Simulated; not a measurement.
Relaxed-ion elastic tensor of MgO (CsCl type, Pm-3m) in GPa (Voigt order), the unnamed program at the PBEsol level (PAW); density 3.66 g/cm³, 9.13 Å³ per atom.

```tsv
	1	2	3	4	5	6
1	580	-68.6	-68.6	0.0	0.0	0.0
2	-68.6	580	-68.6	0.0	0.0	0.0
3	-68.6	-68.6	580	0.0	0.0	0.0
4	0.0	0.0	0.0	-55.3	0.0	0.0
5	0.0	0.0	0.0	0.0	-55.3	0.0
6	0.0	0.0	0.0	0.0	0.0	-55.3
```

Is the crystal mechanically stable?

No: the smallest eigenvalue of C is -55.3 GPa.

This is a known high-pressure phase of the composition, computed here at zero pressure and temperature. The cell was relaxed with PBEsol under the symmetry of its start. At this level the phase is dynamically unstable (imaginary phonons).

Potentials: the earlier of the program's two PAW sets. The files were generated under PBE; for other functionals the program regenerates the frozen cores, and for LDA and PBEsol the local potential too.
